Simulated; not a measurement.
AlN:
```cif
data_Al2N2
_chemical_formula_sum 'Al2 N2'
_space_group_name_H-M_alt 'P63mc'
_space_group_IT_number 186
_space_group_name_Hall 'P 6c -2c'
_cell_length_a 3.11361
_cell_length_b 3.11361
_cell_length_c 4.98342
_cell_angle_alpha 90.000
_cell_angle_beta 90.000
_cell_angle_gamma 120.000
loop_
_atom_site_label
_atom_site_type_symbol
_atom_site_symmetry_multiplicity
_atom_site_Wyckoff_symbol
_atom_site_fract_x
_atom_site_fract_y
_atom_site_fract_z
_atom_site_occupancy
Al1 Al 2 b 0.66667 0.33333 0.49902 1
N1 N 2 b 0.33333 0.66667 0.38098 1
```

Relaxed with PBEsol.

Decompose the optical modes at the zone centre into irreducible representations, and say which are infrared and Raman allowed.

Point group 6mm: Γ_opt = A1 + 2B1 + E1 + 2E2. Infrared: A1, E1. Raman: A1, E1, E2.

Assign frequencies (DFPT, PBEsol in a plane-wave PAW code; without the LO–TO term).

E2 235, B1 542, A1 606, E2 652, E1 663, B1 713 cm⁻¹.

Subscripts of B labels follow the axes of the standard setting.

Space group P6_3mc (wurtzite). The PBEsol relaxation kept the symmetry of its start; phonons on a q-mesh show no instability.

Potentials: the earlier of the program's two PAW sets. The files were generated under PBE; for other functionals the program regenerates the frozen cores, and for LDA and PBEsol the local potential too.
